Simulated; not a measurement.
# Formation energy of RaSn₃ (AuCu3-type structure)

Level of theory: DFT, PBE, scalar-relativistic, no spin polarisation; plane waves to 600 eV with PAW datasets, Γ-centred 8×8×8 mesh, 0.05 eV Gaussian smearing; PAW files: the program's generated set soft_2.

This is a trial structure made by placing the elements on a prototype's sites, so it needn't be the stable form.

It takes space group Pm-3m (No. 221, cubic). Conventional cell: a = 5.084 Å, b = 5.084 Å, c = 5.084 Å, α = 90.00°, β = 90.00°, γ = 90.00°. Around Ra (site symmetry m-3m) lie 12 Sn at 3.60 Å. Around Sn (site symmetry 4/mmm) lie 4 Ra at 3.60 Å and 8 Sn at 3.60 Å. (Shells end 15 % past the nearest neighbour.)

The elements were computed in their standard states with the same datasets, cutoff and functional (metals past bismuth relaxed, though not below 94.5 % of their measured volumes, the rest of the way estimated from pressure and bulk modulus). Tin is taken as white (β) tin. Total energies depend on the potentials used, so only differences within one code and one set of settings carry meaning.

Energy of the relaxed cell (4 atoms, smearing extrapolated to zero): -33431.837 eV. Elements, in eV/atom: Ra -15358.192, Sn -6024.173.

Question: What is the formation energy?

Answer: [-33431.837 − (1 × -15358.192 + 3 × -6024.173)] / 4 = -0.28 eV/atom, or -27 kJ per mole of atoms.

The value is for 0 K, without zero-point energy. A negative value shows stability against the elements alone, not against other compounds or structures.

For elements this heavy, spin–orbit coupling would shift levels and gaps; it isn't included here.

Run times: 8 of the runs behind this (PBE single point; inputs of 4 atoms) needed 27 s to 2 min of wall time each (median 28 s), on 2 threads (processor not recorded). The program was a development build.
